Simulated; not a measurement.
A starting guess for Ca:

```yaml
crystal:
  lattice:
    - [0.00000, 2.79000, 2.79000]
    - [2.79000, 0.00000, 2.79000]
    - [2.79000, 2.79000, 0.00000]
  atoms:
    - { symbol: Ca, position: [0.00000, 0.00000, 0.00000] }
```

**Question.** What pressure does DFT-r²SCAN+D4 with PAW potentials find here?

**Answer.** -0.3 GPa.

**Question.** Cell and atoms are relaxed under the start's symmetry. What changes?

**Answer.** The volume shrinks by 1.9 % and the energy changes by -1 meV/atom; space group Fm-3m. Structure at the end of this first relaxation, on a coarse k-mesh:
```yaml
crystal:
  lattice:
    - [0.00000, 2.77190, 2.77190]
    - [2.77190, 0.00000, 2.77190]
    - [2.77190, 2.77190, 0.00000]
  atoms:
    - { symbol: Ca, position: [0.00000, 0.00000, 0.00000] }
```

Symmetry was held in the r²SCAN+D4 relaxation. The pairwise dispersion correction was not fitted to metals.

Potentials: the later of the program's two PAW sets.
